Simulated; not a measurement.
Question: BaS$_{2}$ in space group C2/c (No. 15; Ba on 4e, S on 8f) is relaxed with DFT-r²SCAN with PAW potentials. What lattice parameters of the conventional cell result?

Answer: a = 9.353 Å, b = 4.785 Å, c = 9.073 Å, β = 118.3°.

Question: Give the free coordinates with the occupied sites.

Answer: In one choice of origin and axes:

| atom | site | symmetry | x | y | z |
|---|---|---|---|---|---|
| Ba | 4e | 2 | 0.0000 | 0.1430 | 0.2500 |
| S | 8f | 1 | 0.1614 | 0.3532 | 0.0211 |

Question: Is it a metal or does it have a gap at this level?

Answer: A gap of 1.95 eV, indirect.

The workflow started from a Materials Project entry (that database holds measured and hypothetical structures alike); the Crystallography Open Database files this formula in space group No. 15, but the cells were not matched. Its standing as an ambient phase is unchecked. The cell was relaxed with r²SCAN under the symmetry of its start; its stability against distortions is not shown here. Scalar-relativistic: spin–orbit coupling is off unless named, which matters more the heavier the elements.

Potentials: the later of the program's two PAW sets.
